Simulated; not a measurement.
One crystal and one scan (generalised stacking-fault energy along a line) at two levels, PBE (plane waves to 420 eV, PAW, scalar-relativistic) and r2SCAN (plane waves to 500 eV, PAW, scalar-relativistic), each from its own relaxed cell and on its own mesh. The cell shown is that of PBE.

Hypothetical PdGe (rock salt) is sheared across one {110} plane: the third cell vector gains the shift, so faults repeat every 5.5 Å. The cut lies between planes 1.84 Å apart; the cell height is held.

```
CELL_PARAMETERS angstrom
      3.68723     0.00000     0.00000
      0.00000     5.21453     0.00000
      1.84362     2.60727     5.53085
ATOMIC_POSITIONS crystal
  Ge 0.00000 0.00000 0.83333
  Ge 0.33333 0.33333 0.16667
  Ge 0.66667 0.66667 0.50000
  Pd 0.00000 0.50000 0.83333
  Pd 0.33333 0.83333 0.16667
  Pd 0.66667 0.16667 0.50000
```

In-plane vectors a = (3.687, 0.000) Å, b = (0.000, 5.215) Å, area 19.23 Å². The shift is s times the vector a (length 3.687 Å), so s = 1 restores the start. Atoms relax along the normal only. γ = [E(shift) − E(0)] / area.

E is the zero-smearing estimate. PdGe is run without spin polarisation. PdGe was placed on the rocksalt prototype; in this space group it isn't among the measured cells at hand, so it is a hypothetical phase, unless it forms under other conditions; the measured ambient cells at hand have space group No. 62. PdGe was relaxed with its symmetry unable to fall. Faults lie only 5.5 Å apart, and holding the cell height raises γ above its relaxed value. Some relaxations began with atoms very close together and may have settled on another branch. With partly filled bands, the k mesh leaves noise in γ, roughly 0.02 J/m² as judged from a few cases. Percentages come from the unrounded values. Both scans cover s from 0.000 to 0.917.

Results of PBE:

```
Quantity                                                                                                                       Result
------------------------------------------------------------------  -----------------------------------------------------------------
Lattice constant a (Å)                                                                                                          5.215
Steepest slope dγ/d(shift) before the first maximum (spline) (GPa)                                                                4.0
Position of the highest point                                       s = 0.333 and s = 0.417 and s = 0.500 and s = 0.583 and s = 0.667
```

What does r2SCAN give for the same quantities?


| quantity | r2SCAN | PBE − r2SCAN |
|---|---|---|
| Lattice constant a (Å) | 5.166 | +0.049 (+0.9 %) |
| Steepest slope dγ/d(shift) before the first maximum (spline) (GPa) | 4.2 | -0.2 (-5 %) |

PBE gives the higher value for: lattice constant a. Both give the same broad top, whose points aren't told apart here: s = 0.333 and s = 0.417 and s = 0.500 and s = 0.583 and s = 0.667. Neither level is exact: the difference in lattice constant shows how much it hangs on the functional, while that in the slope is too small to tell from the k-mesh noise.

(The slope of γ gives the shear force per area between the displaced halves; near zero shift its curvature is an elastic stiffness.)
